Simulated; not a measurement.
### Question
Ta₂Se in space group P4/nmm (No. 129; Ta on 2c, Se on 2c, Ta on 2c) is relaxed with the unnamed program at the r²SCAN+D4 level (PAW). What lattice parameters of the conventional cell result?

### Answer
a = 3.372 Å, c = 10.075 Å.

### Question
Give the free coordinates with the occupied sites.

### Answer
In one choice of origin and axes:

```json
[
 {"atom": "Ta", "site": "2c", "symmetry": "4mm", "x": "0.0000", "y": "0.5000", "z": "0.2372"},
 {"atom": "Se", "site": "2c", "symmetry": "4mm", "x": "0.5000", "y": "0.0000", "z": "0.3573"},
 {"atom": "Ta", "site": "2c", "symmetry": "4mm", "x": "0.5000", "y": "0.0000", "z": "0.0756"}
]
```

### Question
Is it a metal or does it have a gap at this level?

### Answer
No gap at this level.

The workflow started from an entry of the Crystallography Open Database (COD). Whether it is the stable phase at ambient conditions was not checked. Symmetry was held in the r²SCAN+D4 relaxation; whether a distortion lowers the energy is not shown. The run is not spin-polarised. Spin–orbit coupling is left out wherever it is not named.

Potentials: the later of the program's two PAW sets.
